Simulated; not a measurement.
The relaxed structure here is a generated cell of InAs: the first start was made by placing the elements on the sites of a structure type, and the end was not matched to a known phase here, so it may be hypothetical. Known forms of InAs include space group No. 216.

One stationary structure of InAs. Space group Pm-3m (No. 221), CsCl type. Level of theory: r2SCAN (plane waves to 500 eV, PAW, scalar-relativistic).

```xyz
2
Lattice="3.5439 0.0000 0.0000 0.0000 3.5439 0.0000 0.0000 0.0000 3.5439" Properties=species:S:1:pos:R:3 pbc="T T T"
In     0.0000     0.0000     0.0000
As     1.7719     1.7719     1.7719
```

```yaml
volume_per_atom: 22.25 Å³
band_gap: no gap (metallic)
Density of states at the Fermi level: about 0.49 states/eV/atom (0.05 eV Fermi–Dirac broadening, 13×13×13 k-mesh)
shortest_distances: As–In 3.07 Å; In–In 3.54 Å; As–As 3.54 Å
k-mesh: 13×13×13
```

No spin polarisation in the result.

The run could not lower the symmetry of its start; a shaken copy of this end point relaxes with r2SCAN to P6₃mc (No. 186), 0.60 eV/atom lower.
